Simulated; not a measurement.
BeS:
```cif
data_Be2S2
_chemical_formula_sum 'Be2 S2'
_space_group_name_H-M_alt 'P 1'
_space_group_IT_number 1
_cell_length_a 3.43939
_cell_length_b 3.43939
_cell_length_c 5.66716
_cell_angle_alpha 90.000
_cell_angle_beta 90.000
_cell_angle_gamma 120.000
loop_
_space_group_symop_operation_xyz
  'x, y, z'
loop_
_atom_site_label
_atom_site_type_symbol
_atom_site_fract_x
_atom_site_fract_y
_atom_site_fract_z
_atom_site_occupancy
Be1 Be 0.66667 0.33333 0.99966 1
Be2 Be 0.33333 0.66667 0.49966 1
S1 S 0.66667 0.33333 0.62554 1
S2 S 0.33333 0.66667 0.12554 1
```

This is the PBE-relaxed structure.

Task: All from PBE in a plane-wave PAW code, unless another level is named. Predict the Bader charges.

Result: Be +1.62, S -1.62 e.

Task: Predict the largest static χ(2) component.

Result: 7.8 pm/V.

Task: Give the Born charges (a third of the trace).

Result: Be +1.60, S -1.60 e.

Space group P6_3mc (wurtzite). The cell is a constructed one: a structure type filled with these elements; neither database checked (COD, Materials Project) lists it. COD files the formula under space group No. 216, so this cell is another polymorph or a model. Its standing as an ambient phase is unchecked. The PBE relaxation kept the symmetry of its start; phonons on a q-mesh show no instability.

Potentials: the later of the program's two PAW sets.
